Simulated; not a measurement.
Input file for the program:

Input:
```yaml
crystal:
  lattice:
    - [0.0, 4.0568144919, 4.0568144919]
    - [4.0568144919, 0.0, 4.0568144919]
    - [4.0568144919, 4.0568144919, 0.0]
  atoms:
    - { symbol: K, position: [0.25, 0.25, 0.25] }
    - { symbol: K, position: [0.75, 0.75, 0.75] }
    - { symbol: Li, position: [0.5, 0.5, 0.5] }
    - { symbol: Sc, position: [0.0, 0.0, 0.0] }
    - { symbol: F, position: [0.2477861061, 0.2477861061, 0.7522138939] }
    - { symbol: F, position: [0.7522138939, 0.7522138939, 0.2477861061] }
    - { symbol: F, position: [0.7522138939, 0.2477861061, 0.2477861061] }
    - { symbol: F, position: [0.2477861061, 0.7522138939, 0.7522138939] }
    - { symbol: F, position: [0.2477861061, 0.7522138939, 0.2477861061] }
    - { symbol: F, position: [0.7522138939, 0.2477861061, 0.7522138939] }
kpoints:
  mp_grid: { grid: [6, 6, 6] }
  band_path:
    path:
      - [[0.0, 0.0, 0.0], [0.5, 0.0, 0.5], [0.625, 0.25, 0.625]]  # Γ-X-U
      - [[0.375, 0.375, 0.75], [0.0, 0.0, 0.0], [0.5, 0.5, 0.5], [0.5, 0.25, 0.75], [0.5, 0.0, 0.5]]  # K-Γ-L-W-X
      - [VBM, CBM]
    npoints: 18
hamiltonian:
  xc: r2scan
  pseudopotentials: { kind: paw }
scf:
  n_extra_bands: 20
  convergence: { dr2_threshold: 0.0000000001 }
  occupations: { method: fixed }
checkpoint: { write: static.run }
output:
  forces: true
  stress: true
  eigenvalues: true
  cutoff_correction: 700 eV
  dos:
    e_range: [-15.0, 12.0]
    de: 0.05
    nscf_kmesh: { grid: [9, 9, 9] }
    projected: { site_lists: { cell: [F, K, Li, Sc] } }
```

Output (shortened):

```
Pseudopotential: K, paw, valence charge 9
Pseudopotential: Li, paw, valence charge 3
Pseudopotential: Sc, paw, valence charge 11
Pseudopotential: F, paw, valence charge 7
Functional definition: r2SCAN
Crystal: 10 atoms, lattice volume = 133.532 Å³
Basis set: ecut = 500 eV, 3383 PW (Γ), exchange–correlation on 180×180×180 points (64 copies of the dense FFT grid, shifted against one another)
Bands: 57, of which v1, the nominal top of the filled ones, is band 37 counted from 1 (36 counted from 0)
Symmetry: 48 space group operations
Space group: Fm-3m (ITA 225), of the structure as read, at distance tolerance 5.1e-5 Å
k-points: 16 of 216
SCF iter   1: F=—  HF=-10307.811103 eV  |F-HF|=—  |Δ(HF+E_count)|=         —  Δρ=1.04e-2  dr2=1.58e-1  dr2_τ=2.13e-1  ethr=1.77e-3  ⟨swp⟩=4.6  Hψ=3312  notcnv=0  defer=274
preconditioner: auto → Resta (q_TF=auto, 2.473 Å⁻¹)
SCF iter   2: F=—  HF=-10307.962683 eV  |F-HF|=—  |Δ(HF+E_count)|=   1.52e-1  Δρ=4.42e-3  dr2=8.71e-3  dr2_τ=3.68e-3  ethr=2.14e-4  ⟨swp⟩=2.6  Hψ=1652  notcnv=0  defer=275
SCF iter   3: F=—  HF=-10307.961889 eV  |F-HF|=—  |Δ(HF+E_count)|=   7.94e-4  Δρ=1.75e-3  dr2=2.10e-3  dr2_τ=3.34e-4  ethr=1.18e-5  ⟨swp⟩=2.9  Hψ=1275  notcnv=0  defer=277
SCF iter   4: F=—  HF=-10307.961484 eV  |F-HF|=—  |Δ(HF+E_count)|=   4.05e-4  Δρ=3.52e-4  dr2=7.63e-5  dr2_τ=1.73e-5  ethr=2.83e-6  ⟨swp⟩=2.0  Hψ=1092  notcnv=0  defer=278
SCF iter   5: F=—  HF=-10307.961484 eV  |F-HF|=—  |Δ(HF+E_count)|=   1.11e-7  Δρ=4.79e-5  dr2=2.40e-6  dr2_τ=5.36e-7  ethr=1.03e-7  ⟨swp⟩=2.8  Hψ=1282  notcnv=0  defer=264
SCF iter   6: F=—  HF=-10307.961622 eV  |F-HF|=—  |Δ(HF+E_count)|=   1.38e-4  Δρ=1.07e-5  dr2=1.03e-7  dr2_τ=2.31e-8  ethr=3.24e-9  ⟨swp⟩=2.0  Hψ=1234  notcnv=0  defer=232
SCF iter   7: F=—  HF=-10307.961622 eV  |F-HF|=—  |Δ(HF+E_count)|=   7.26e-8  Δρ=1.24e-6  dr2=2.30e-9  dr2_τ=2.52e-10  ethr=1.39e-10  ⟨swp⟩=2.0  Hψ=1186  notcnv=0  defer=232
SCF iter   8: F=-10307.961622 eV  HF=-10307.961622 eV  |F-HF|=1.82e-12  |Δ(HF+E_count)|=  2.91e-10  Δρ=2.56e-7  dr2=8.80e-11  dr2_τ=7.32e-12  ethr=1.00e-12  ⟨swp⟩=12.4  Hψ=5987  notcnv=0
SCF 1 converged in 8 iterations: F = -10307.961622 eV  dr2 = 8.80e-11
NSCF: frozen V_eff on 16 k-points
NSCF: frozen V_eff on 16 k-points
NSCF: frozen V_eff on 16 k-points
NSCF: frozen V_eff on 9 k-points
NSCF: frozen V_eff on 2 k-points
NSCF: frozen V_eff on 2 k-points
NSCF: frozen V_eff on 129 k-points
NSCF: frozen V_eff on 35 k-points
SCF converged after 8 iterations
Free energy (F): -10307.961622 eV
Harris-Foulkes:  -10307.961622 eV  (|F-HF|=1.82e-12)
Internal energy: -10307.961622 eV  (E = F + TS)
E sigma→0 (E₀):  -10307.961622 eV
Estimated correction to a cutoff of 700 eV: -0.044934 eV
Fermi energy:    1.696609 eV
--- Per-component energies (eV) ---
  E_band       = -709.340112
  E_kinetic    = 2047.639222
  E_local      = -5492.295901  (includes V_loc(G=0)·N_el)
  E_nonlocal   = 504.349283
  E_hartree    = 1991.826014
  E_xc         = -860.895515
  E_vxc        = -1236.860070  (∫ρ·V_xc dr)
  E_paw        = -3777.807242  (= ΣΔE_a)
  E_vpaw       = -600.743947  (= ΣTr[D̂ρ^β])
  E_aug_tail   = 0.006073  (compensation charges beyond the density's cutoff)
  E_vtau       = 84.913418  (kinetic-family band-sum trace: ∫τ·v_τ [+ j·A + Jᵃ·Aᵃ] dr)
  E_ewald      = -4719.964346
  E_core_change = -0.819211  (= ΣΔE_core)
  E_smearing   =  0.000000  (= −TS)
  E_closure    = 0.000000  (closes the sum)
  Σ components = -10307.961622   (vs F -10307.961622, Δ=0.00e0)
  [band-id]    e_kinetic+e_local+e_nonlocal+2·e_hartree+e_vxc+e_vpaw+e_augmentation_tail+e_vtau = -709.339893   (vs E_band -709.340112, Δ=2.19e-4)
--- Forces (eV/Å), atoms counted from 1 ---
  atom   1  K      0.00000000     0.00000000     0.00000000
  atom   2  K      0.00000000     0.00000000     0.00000000
  atom   3  Li     0.00000000     0.00000000     0.00000000
  atom   4  Sc     0.00000000     0.00000000     0.00000000
  atom   5  F      0.00000000     0.00000000     0.00021865
  atom   6  F      0.00000000     0.00000000    -0.00021865
  atom   7  F      0.00021865     0.00000000     0.00000000
  atom   8  F     -0.00021865     0.00000000     0.00000000
  atom   9  F      0.00000000     0.00021865     0.00000000
  atom  10  F      0.00000000    -0.00021865     0.00000000
  max |Σ_I F_I| component: 2.17e-18 eV/Å
--- Stress (GPa, compression-positive) ---
        0.006695       0.000000       0.000000
        0.000000       0.006695       0.000000
        0.000000       0.000000       0.006695
  P = ⅓ Tr σ = 0.0067 GPa (0.067 kbar)
--- Band table (eV; the first three rows and the last of 16) ---
  k-point 0: bands = ["-45.7559", "-40.0356", "-24.8939", "-24.8481", "-23.7488", "-23.7488", "-23.7488", "-19.2239", "-18.8905", "-18.8905", "-18.4980", "-18.4980", "-18.4980", "-7.7691", "-7.7691", "-7.7691", "-7.6082", "-7.6082", "-7.6082", "-0.8875", …
  k-point 1: bands = ["-45.7559", "-40.0356", "-24.8911", "-24.8503", "-23.7486", "-23.7484", "-23.7484", "-19.2026", "-18.9132", "-18.9132", "-18.5294", "-18.4757", "-18.4757", "-7.7506", "-7.7506", "-7.7290", "-7.6110", "-7.6110", "-7.5918", "-0.8125", …
  k-point 2: bands = ["-45.7559", "-40.0356", "-24.8827", "-24.8577", "-23.7481", "-23.7475", "-23.7475", "-19.1527", "-18.9527", "-18.9527", "-18.5993", "-18.4367", "-18.4367", "-7.7056", "-7.7056", "-7.6413", "-7.6245", "-7.6245", "-7.5646", "-0.6811", …
  k-point 15: bands = ["-45.7559", "-40.0356", "-24.8750", "-24.8640", "-23.7501", "-23.7479", "-23.7432", "-19.1187", "-19.0291", "-18.9190", "-18.5061", "-18.4998", "-18.4844", "-7.6652", "-7.6548", "-7.6307", "-7.5992", "-7.5615", "-7.5417", "-0.7484", …
```

Cost: roughly 100 core-seconds on shared cores.

The first step of the workflow began from a Materials Project structure, measured or hypothetical; the Crystallography Open Database copy checked does not list it. Whether it is the stable phase at ambient conditions was not checked. The r²SCAN relaxation kept the symmetry of its start; its stability against distortions is not shown here. No spin polarisation was allowed.

Potentials: the later of the program's two PAW sets.

The program is a plane-wave DFT code.
